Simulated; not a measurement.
CoPtO2 in space group R-3m (No. 166; Pt on 3a, Co on 3b, O on 6c), DFT-r²SCAN with PAW potentials, all energies at zero smearing, with the estimated change up to a 700 eV cutoff added, with one set of potentials and settings (totals compare only within such a set). Cell of 4 atoms (1 Pt, 1 Co, 2 O): -18804.623 eV.

```csv
element,reference phase,E (eV/atom)
Pt,"Fm-3m, 1 atoms in the cell",-12536.7848
Co,"Fm-3m, 1 atoms in the cell, spin-polarised",-5131.5584
O,"C2/m, 4 atoms in the cell, spin-polarised",-566.0281
```

Formation energy per atom, worked out: (-18804.623 − 1×(-12536.7848) − 1×(-5131.5584) − 2×(-566.0281))/4 = -1.056 eV/atom (-102 kJ per mol of atoms), at 0 K, without zero-point energy or fitted corrections.

The r²SCAN relaxation kept the symmetry of its start. The workflow began spin-polarised and lost its moments. No Hubbard U is applied. The references are the lowest solids computed at this level, not always the standard phases (solids in place of the gases). Scalar-relativistic: spin–orbit coupling is off unless named, which matters more the heavier the elements.

Potentials: the later of the program's two PAW sets.
